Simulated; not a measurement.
AlNi (CsCl type), relaxed and computed with several functionals (plane waves, PAW).

```tsv
functional	a (Å)	ΔH_f (eV/atom)	B₀ by P(V) fit (GPa)
PBEsol	2.862	-0.67	173
LDA	2.833	-0.70	186
PBE	2.893	-0.65	159
r²SCAN	?	?	?
```

Problem. What belongs in the gaps?

Solution. 
- r²SCAN, a (Å): 2.863
- r²SCAN, ΔH_f (eV/atom): -0.68
- r²SCAN, B₀ by P(V) fit (GPa): 176

All cells were relaxed under the symmetry of their starts (and spin orders); stability against distortions was not tested throughout. Rows with no word on spin ran without spin polarisation.

Potentials: the later of the program's two PAW sets.

The program is a plane-wave DFT code.

Formation energies count from the lowest solids of the elements computed at the same level, not from gases.
